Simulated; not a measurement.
Generalised stacking fault of hypothetical WGe (rock salt) on the {110} plane. The cell below holds the perfect crystal with the plane normal along z; tilting its third vector by the shift puts one fault into each cell, between planes 1.81 Å apart, at fixed cell height.

```
WGe
1.0
    3.62155     0.00000     0.00000
    0.00000     5.12164     0.00000
    1.81077     2.56082     5.43232
Ge W
3 3
Direct
  0.00000   0.00000   0.83333
  0.33333   0.33333   0.16667
  0.66667   0.66667   0.50000
  0.00000   0.50000   0.83333
  0.33333   0.83333   0.16667
  0.66667   0.16667   0.50000
```

In-plane vectors a = (3.622, 0.000) Å, b = (0.000, 5.122) Å, area 18.55 Å². The shift is s times the vector a (length 3.622 Å), so s = 1 restores the start. Atoms relax along the normal only. γ = [E(shift) − E(0)] / area.

The numbers are results of r2SCAN (plane waves to 500 eV, PAW, scalar-relativistic), not measurements. k mesh 11×11×11 (Γ-centred), Fermi-Dirac smearing 0.05 eV. E is the zero-smearing estimate. Some relaxations began with atoms very close together and may have settled on another branch. With partly filled bands, the k mesh leaves noise in γ, roughly 0.02 J/m² as judged from a few cases. Faults lie only 5.4 Å apart, and holding the cell height raises γ above its relaxed value. Spin-orbit coupling is left out, though W is heavy. WGe is run without spin polarisation. WGe was placed on the rocksalt prototype; in this space group it isn't among the measured cells at hand, so it is a hypothetical phase, unless it forms under other conditions. WGe was relaxed with its symmetry unable to fall. The zero of γ is zero shift. The last digit holds for this mesh only.

```json
[
 {"s": "0.000", "γ (J/m²)": "0.00"},
 {"s": "0.083", "γ (J/m²)": "0.27"},
 {"s": "0.167", "γ (J/m²)": "0.74"},
 {"s": "0.250", "γ (J/m²)": "1.12"},
 {"s": "0.333", "γ (J/m²)": "withheld"},
 {"s": "0.417", "γ (J/m²)": "1.63"},
 {"s": "0.500", "γ (J/m²)": "1.70"},
 {"s": "0.583", "γ (J/m²)": "1.63"},
 {"s": "0.667", "γ (J/m²)": "withheld"},
 {"s": "0.750", "γ (J/m²)": "1.12"},
 {"s": "0.833", "γ (J/m²)": "0.74"},
 {"s": "0.917", "γ (J/m²)": "0.27"}
]
```

**Question.** Fit a Fourier form (three harmonics of 1 − cos and sin) to the given rows and predict γ at s = 0.333.

**Answer.** Least squares on the 10 given rows: γ = (0.788)·[1 − cos(2πs)] + (0.132)·[1 − cos(4πs)] + (0.075)·[1 − cos(6πs)], in J/m²; root-mean-square residual 0.016 J/m². At 0.333 the fit gives 1.38 J/m²; the calculation gives 1.42 J/m², so the interpolation is off by -0.04 (-2.8 %). 

(The slope of γ gives the shear force per area between the displaced halves; near zero shift its curvature is an elastic stiffness.)
